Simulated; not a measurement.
CuSn: start and end of a relaxation

The guess for CuSn is an ordering in Cmmm (No. 65): Cu/Sn share the Cu sites of a database cell of Cu (bcc type). Its size is a rough estimate.

start.xyz

```xyz
2
Lattice="1.6512 -2.4869 0.0000 1.6512 2.4869 0.0000 0.0000 0.0000 4.9737" Properties=species:S:1:pos:R:3 pbc="T T T"
Cu    1.6512    0.0000    2.4869
Sn    0.0000    0.0000    0.0000
```

The calculation used an electronic-structure code, DFT PBE, scalar-relativistic, plane waves, PAW. Cutoff 420 eV, Gaussian smearing, Γ-centred meshes. Cell and atoms relax on a converged mesh. In metals the finer mesh still leaves noise of several meV/atom or more. The steps can't lower the symmetry of their start. No spin polarisation.

end.xyz

```xyz
2
Lattice="2.1956 -2.4712 0.0000 2.1956 2.4712 0.0000 0.0000 0.0000 3.5393" Properties=species:S:1:pos:R:3 pbc="T T T"
Cu    2.1956    0.0000    1.7697
Sn    0.0000    0.0000    0.0000
```

The symmetry stays Cmmm (No. 65). The volume per atom shrinks by 6.0 %, from 20.4 to 19.2 Å³. The shortest distance goes from 2.99 Å (Cu–Sn, Cu–Cu and Sn–Sn) to 2.82 Å (Cu–Sn). The energy falls by about 0.18 eV/atom (the start's value is from the coarse mesh).

| Quantity | Value |
| --- | --- |
| Volume per atom | 19.20 Å³ |
| Density | 7.88 g/cm³ |
| Energy over the elements | +0.20 eV/atom |
| Gap on the 18×18×16 mesh of the 2-atom cell | 0 eV (a metal) |

The zero of energy is the elements' standard structures at the same level; no fitted shifts are applied. 

The last run used Gaussian smearing of 0.10 eV. Symmetry constrained the relaxation, so the result can be a saddle point. In all, the 3 runs took 11 min on 1 thread of Intel(R) Xeon(R) Platinum 8488C (Sapphire Rapids), with other jobs on the host. Another cell of CuSn relaxed alike, in R-3m, lies 61 meV/atom lower, so this cell isn't the stable form at this level.
